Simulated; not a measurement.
The relaxed structure here is a generated cell of MgB2: the first start was made by a random draw of sites in a space group, and the end was not matched to a known phase here, so it may be hypothetical. Known forms of MgB2 include space group No. 191.

The end point of a relaxation of MgB2. Space group I4/mmm (No. 139). All values below come from PBE (plane waves to 420 eV, PAW, scalar-relativistic).

```cif
data_B6Mg3
_chemical_formula_sum 'B6 Mg3'
_space_group_name_H-M_alt 'P 1'
_space_group_IT_number 1
_cell_length_a 4.99540
_cell_length_b 4.99540
_cell_length_c 4.99540
_cell_angle_alpha 123.046
_cell_angle_beta 123.046
_cell_angle_gamma 84.801
loop_
_space_group_symop_operation_xyz
  'x, y, z'
loop_
_atom_site_label
_atom_site_type_symbol
_atom_site_fract_x
_atom_site_fract_y
_atom_site_fract_z
_atom_site_occupancy
B1 B 0.50000 0.50000 0.50000 1
B2 B 0.00000 0.00000 0.50000 1
B3 B 0.50000 0.00000 0.00000 1
B4 B 0.00000 0.50000 0.00000 1
B5 B 0.12343 0.12343 0.00000 1
B6 B 0.87657 0.87657 0.00000 1
Mg1 Mg 0.50000 0.00000 0.50000 1
Mg2 Mg 0.00000 0.50000 0.50000 1
Mg3 Mg 0.50000 0.50000 0.00000 1
```

```json
{
 "volume_per_atom": "9.30 Å³",
 "band_gap": "zero (metallic)",
 "Density of states at the Fermi level": "about 0.14 states/eV/atom (0.05 eV Fermi–Dirac broadening, 14×14×14 k-mesh)",
 "shortest_distances": "B–B 1.82 Å; Mg–Mg 2.38 Å; B–Mg 2.50 Å",
 "k-mesh": "14×14×14"
}
```

Band energies at high-symmetry points (eV from the Fermi level; labels of this space group; no spin-orbit coupling), from −5 eV up to 5.0 eV:

| point | energies |
|---|---|
| Γ | -3.97 -3.07 -3.07 -1.81 -1.39 1.26 2.54 3.23 |
| X | -3.07 -2.32 -2.01 -1.97 -0.26 0.46 0.69 0.93 1.16 1.96 2.74 3.28 4.14 |
| P | -4.73 -4.73 -4.62 -1.43 -1.43 0.11 0.65 0.70 1.26 1.72 1.95 1.95 4.94 4.94 |
| N | -4.74 -2.03 -1.82 -1.33 -0.78 -0.37 1.74 3.22 3.47 3.86 4.29 |
| M | -3.94 -3.94 -2.23 -0.71 -0.71 -0.24 0.20 1.29 1.98 1.98 4.69 4.72 4.72 |
| S | -4.97 -4.90 -3.99 -2.54 -1.76 -1.76 -0.64 1.53 1.81 2.45 3.25 4.05 4.36 4.80 |
| S0 | -4.97 -4.90 -3.99 -2.54 -1.76 -1.76 -0.64 1.53 1.81 2.45 3.25 4.05 4.36 4.80 |
| R | -3.46 -3.40 -2.86 -1.93 -1.71 -0.83 1.15 2.25 2.85 3.41 3.43 3.70 4.89 |

No spin polarisation in the result.

The run could not lose the symmetry of its start, so the end can be a saddle point.
